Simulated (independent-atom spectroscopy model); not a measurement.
## Electron backscattering and penetration of Cu₃Rh

Material: Cu₃Rh, density 10.024 g/cm³ (from a DFT-relaxed cell). Monte Carlo simulation with 6000 electron tracks, free-atom Dirac elastic cross sections and the Joy-Luo stopping power; no straggling, secondaries or channelling.

Beam tilt 70° from the normal.

| beam (keV) | backscatter coefficient | mean exit energy / beam energy | depth holding 99 % of tracks (nm) | median deposition depth (nm) | radius holding 90 % of exits (nm) |
| --- | --- | --- | --- | --- | --- |
| 2 | 0.58 | 0.77 | 23 | 4.5 | 13 |
| 3 | 0.58 | 0.78 | 39 | 8.4 | 25 |
| 15 | 0.61 | 0.83 | 500 | 130 | 300 |

Run: 0.26 s of CPU time on 1 thread of Intel(R) Xeon(R) Processor @ 2.60GHz (shared host), peak memory 0.87 GiB.
